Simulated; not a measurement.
A run. Input:

Input:
```yaml
crystal:
  lattice:
    - [3.2800759624, 0.0, 0.0]
    - [-1.6400379812, 2.8693223331, 0.0]
    - [0.0, 0.0, 39.0]
  periodic: [true, true, false]
  atoms:
    - { symbol: Te, position: [0.3333333333, 0.6666666667, 0.4204922925] }
    - { symbol: Ti, position: [0.6666666667, 0.3333333333, 0.473817945] }
    - { symbol: N, position: [0.0, 0.0, 0.5] }
    - { symbol: Ti, position: [0.3333333333, 0.6666666667, 0.526182055] }
    - { symbol: Te, position: [0.6666666667, 0.3333333333, 0.5795077075] }
kpoints:
  mp_grid: { grid: [24, 24, 1] }
basis: { xc_grid: 2 }
hamiltonian:
  xc: pbe
  pseudopotentials: { kind: paw }
scf:
  occupations: { method: gaussian, width: 0.05 }
relax:
  f_tol: 0.005
  max_steps: 150
output:
  eigenvalues: true
  stress: true
  write_potential: true
  volumetric_format: []
```

Output (shortened):

```
WARN output.stress: scf.convergence.dr2_threshold = 2.5e-8 eV (the default of a walk held to its f_tol) is looser than the 5e-10 eV advised for a printed …
Pseudopotential: Te, paw, valence charge 16
Pseudopotential: Ti, paw, valence charge 12
Pseudopotential: N, paw, valence charge 5
Functional definition: PBE
Crystal: 5 atoms, lattice volume = 367.052 Å³
Basis set: ecut = 420 eV, 7291 PW (Γ), exchange–correlation on 48×48×540 points (8 copies of the dense FFT grid, shifted against one another)
Bands: 37, of which v1, the nominal top of the filled ones, is band 31 counted from 1 (30 counted from 0)
Symmetry: 4 space group operations
Space group: C2/m (ITA 12), of the structure as read, at distance tolerance 7.2e-5 Å
k-points: 157 of 576
SCF 1 converged in 8 iterations: F = -19348.160970 eV  dr2 = 3.13e-9
relax step   1: F+E_penalty+E_count = -19348.16096992 eV  Δ(F+E_penalty+E_count) = +0.000e0 eV  max|allowed force component| = 5.084e-2 eV/Å  Δτ_max = 0.0000 Å  (8 SCF iters, dr2 threshold 6.25e-7 eV, accepted)
Crystal: 5 atoms, lattice volume = 367.052 Å³
SCF 2 converged in 6 iterations: F = -19348.160875 eV  dr2 = 1.65e-8
relax step   2: F+E_penalty+E_count = -19348.16087450 eV  Δ(F+E_penalty+E_count) = +9.542e-5 eV  max|allowed force component| = 6.948e-2 eV/Å  Δτ_max = 0.0213 Å  (6 SCF iters, dr2 threshold 1.62e-7 eV, rejected (line search))
Crystal: 5 atoms, lattice volume = 367.052 Å³
SCF 3 converged in 7 iterations: F = -19348.160970 eV  dr2 = 7.26e-9
relax step   3: F+E_penalty+E_count = -19348.16096992 eV  Δ(F+E_penalty+E_count) = +3.722e-9 eV  max|allowed force component| = 5.083e-2 eV/Å  Δτ_max = 0.0000 Å  (7 SCF iters, accepted)
Crystal: 5 atoms, lattice volume = 367.052 Å³
SCF 4 converged in 6 iterations: F = -19348.160875 eV  dr2 = 3.50e-8
relax step   4: F+E_penalty+E_count = -19348.16087508 eV  Δ(F+E_penalty+E_count) = +9.484e-5 eV  max|allowed force component| = 6.945e-2 eV/Å  Δτ_max = 0.0213 Å  (6 SCF iters, dr2 threshold 1.61e-7 eV, rejected (line search))
Crystal: 5 atoms, lattice volume = 367.052 Å³
SCF 5 converged in 6 iterations: F = -19348.161595 eV  dr2 = 5.72e-8
relax step   5: F+E_penalty+E_count = -19348.16159539 eV  Δ(F+E_penalty+E_count) = -6.255e-4 eV  max|allowed force component| = 9.964e-3 eV/Å  Δτ_max = 0.0105 Å  (6 SCF iters, dr2 threshold 1.00e-7 eV, accepted)
Crystal: 5 atoms, lattice volume = 367.052 Å³
SCF 6 converged in 5 iterations: F = -19348.161610 eV  dr2 = 3.36e-9
relax step   6: F+E_penalty+E_count = -19348.16160985 eV  Δ(F+E_penalty+E_count) = -1.446e-5 eV  max|allowed force component| = 1.649e-3 eV/Å  Δτ_max = 0.0014 Å  (5 SCF iters, accepted)
SCF converged after 5 iterations
Stability not checked: this state was not tested for a lower state beside it, because too few of the mixer's solves of this state at the end of the SCF gave a …
Free energy (F): -19348.161610 eV
Harris-Foulkes:  -19348.161610 eV  (|F-HF|=1.36e-8)
Internal energy: -19348.159913 eV  (E = F + TS)
E sigma→0 (E₀):  -19348.160761 eV
Entropy (-TS):   -0.001697 eV (-0.339 meV/atom)
Fermi energy:    -4.296202 eV
--- Per-component energies (eV) ---
  E_band       = -1768.372877
  E_kinetic    = 1040.875331
  E_local      = -253979.505429  (includes V_loc(G=0)·N_el)
  E_nonlocal   = -559.797023
  E_hartree    = 126691.796128
  E_xc         = -507.130259
  E_vxc        = -533.408461  (∫ρ·V_xc dr)
  E_paw        = -11546.752879  (= ΣΔE_a)
  E_vpaw       = -1120.134036  (= ΣTr[D̂ρ^β])
  E_aug_tail   = -0.000092  (compensation charges beyond the density's cutoff)
  E_ewald      = 119512.354311
  E_smearing   = -0.001697  (= −TS)
  E_closure    = 0.000000  (closes the sum)
  Σ components = -19348.161610   (vs F -19348.161610, Δ=0.00e0)
--- Forces (eV/Å), atoms counted from 1 ---
  atom   1  Te     0.00000000     0.00002140    -0.00009784
  atom   2  Ti     0.00000000     0.00164883     0.00006529
  atom   3  N      0.00000000     0.00000000     0.00000000
  atom   4  Ti     0.00000000    -0.00164883    -0.00006529
  atom   5  Te     0.00000000    -0.00002140     0.00009784
  max |Σ_I F_I| component: 0.0 eV/Å
--- 2D stress c σ (N/m, compression-positive) ---
        1.664755       0.000000       0.000000
        0.000000       0.916273       0.000000
        0.000000       0.000000       0.000000
  P = ½ c Tr σ = 1.2905 N/m
--- Band table (eV; the first three rows and the last of 157) ---
  k-point 0: bands = ["-61.5024", "-61.4007", "-41.2927", "-41.2927", "-41.2901", "-41.2901", "-41.1966", "-41.1966", "-41.1924", "-41.1923", "-41.1887", "-41.1887", "-37.9733", "-37.7138", "-37.7042", "-37.6121", "-37.6040", "-37.5629", "-19.6742", …
  k-point 1: bands = ["-61.5016", "-61.4007", "-41.2927", "-41.2927", "-41.2894", "-41.2894", "-41.1967", "-41.1967", "-41.1927", "-41.1927", "-41.1883", "-41.1883", "-37.9725", "-37.7194", "-37.7059", "-37.6139", "-37.6037", "-37.5615", "-19.6617", …
  k-point 2: bands = ["-61.4995", "-61.4009", "-41.2928", "-41.2928", "-41.2873", "-41.2873", "-41.1970", "-41.1969", "-41.1936", "-41.1936", "-41.1871", "-41.1871", "-37.9703", "-37.7352", "-37.7108", "-37.6192", "-37.6029", "-37.5579", "-19.6251", …
  k-point 156: bands = ["-61.4481", "-61.4148", "-41.2823", "-41.2823", "-41.2583", "-41.2583", "-41.2130", "-41.2129", "-41.2007", "-41.2006", "-41.1647", "-41.1647", "-37.9604", "-37.9056", "-37.8581", "-37.6551", "-37.6184", "-37.5692", "-19.0492", …
  ° read free of the cell's end (the report's vacuum.weakly_bound_levels)
--- Relaxed structure (6 steps of the walk, 4 accepted, 0 SCFs on fresh bases) ---
  F+E_penalty+E_count = -19348.16160985 eV   max|allowed force component| = 1.649e-3 eV/Å
  cell:  # Å, volume = 367.0522 Å³
    - [3.2800759624, 0.0, 0.0]
    - [-1.6400379812, 2.8693223331, 0.0]
    - [0.0, 0.0, 39.0]
  atoms:
    - { symbol: Te, position: [0.33414967265639917, 0.6682993453127984, 0.4202573457114586] }
    - { symbol: Ti, position: [0.6663006917118032, 0.3326013834236061, 0.4737344049599304] }
    - { symbol: N, position: [0.0, 0.0, 0.5] }
    - { symbol: Ti, position: [0.3336993082881969, 0.6673986165763939, 0.5262655950400696] }
    - { symbol: Te, position: [0.665850327343601, 0.33170065468720156, 0.5797426542885413] }
```

Cost: very roughly 14 core-minutes on shared cores.

This run is a variant of the relaxed cell: strain -1 % along x, +0 % along y, atoms relaxed.

The layer was typed in or built on a layer type; whether it exists free-standing was not checked. The strained cell was held fixed while the atoms relaxed within its C2/m symmetry. The run is without spin polarisation; a magnetic state was not tried.

Potentials: the later of the program's two PAW sets.

The program is a plane-wave DFT code.
